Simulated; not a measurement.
With plane-wave PAW PBE, ZrPbO$_{3}$ in the cubic perovskite structure (Pm-3m) relaxes to a = 4.186 Å. Zr has 6 nearest neighbours from 2.09 Å (octahedral); O has 2 nearest neighbours from 2.09 Å (linear). Its formation energy from the elements is -2.40 eV/atom, with no fitted shifts.

It is gapped at this level: 2.33 eV (indirect). The valence maximum lies at M and the conduction minimum at X (3 equivalent valleys). Electrons at the band edge weigh 0.20, 0.35, 0.35 mₑ (principal values).

The bulk modulus is 156 GPa.

A made-up cell: these elements were put on the sites of a structure type; the Crystallography Open Database copy checked does not list it. COD files the formula under space group No. 38, 55, so this cell is another polymorph or a model. Whether it is the stable phase at ambient conditions was not checked. Symmetry was held in the PBE relaxation; whether a distortion lowers the energy is not shown. No spin polarisation was allowed. The references are the lowest solids computed at this level, not always the standard phases (solids in place of the gases). Spin–orbit coupling is left out wherever it is not named.

Potentials: the later of the program's two PAW sets.
